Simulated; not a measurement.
FeS₂ (marcasite type, space group Pnnm)

```xyz
6
Lattice="4.3675 0.0000 0.0000 0.0000 5.3332 0.0000 0.0000 0.0000 3.3445" Properties=species:S:1:pos:R:3 pbc="T T T"
Fe     2.1837     2.6666     1.6722
Fe     0.0000     0.0000     0.0000
S      3.0886     4.6633     1.6722
S      0.9049     3.3364     0.0000
S      3.4626     1.9967     0.0000
S      1.2789     0.6698     1.6722
```

The slice is a (010) plane (indices of the conventional cell) through the point (0.000, 0.000, 0.000) (fractional), spanned by u = [001] and v = [100] in vectors of this cell: u (3.34 Å) and v (4.37 Å, at 90° to u). It covers one period; positions are fractions (u, v).

All values below come from PBEsol (plane waves to 420 eV, PAW, scalar-relativistic). k mesh 8×6×10. Near the nuclei the fields are pseudised (PAW); where an atom keeps semicore shells as valence, they peak there. FeS2 is run without spin polarisation. FeS2 was relaxed with its symmetry unable to fall. Relaxed FeS2 has the space group of a phase filed in the COD or a table of measured cells, and wasn't matched to it further. The PAW data are the program's earlier set.

Task: Predict the map of the electrostatic potential energy of an electron, from the cell's mean on the slice.

Result: 
```tsv
v \ u	0.00	0.13	0.27	0.40	0.53	0.67	0.80	0.93
0.90	x	x	<3.0	5.5	5.0	5.2	x	x
0.80	x	<3.0	4.2	x	x	<3.0	4.4	<3.0
0.70	9.5	9.2	3.9	x	x	x	7.7	9.5
0.60	11.4	10.6	6.3	x	x	<3.0	9.1	11.3
0.50	11.7	11.0	8.3	3.8	<3.0	6.1	9.9	11.5
0.40	11.4	10.6	6.3	x	x	<3.0	9.1	11.3
0.30	9.5	9.2	3.9	x	x	x	7.7	9.5
0.20	x	<3.0	4.2	x	x	<3.0	4.4	<3.0
0.10	x	x	<3.0	5.5	5.0	5.2	x	x
0.00	x	x	x	8.1	8.7	5.8	x	x
```

Values: electrostatic potential energy of an electron, from the cell's mean, in eV. Points within 0.9 Å of a nucleus are blanked (x), as the pseudised field means little there. Values under 3 eV are set to 3. The zero, the cell's mean, hangs on the PAW cores.
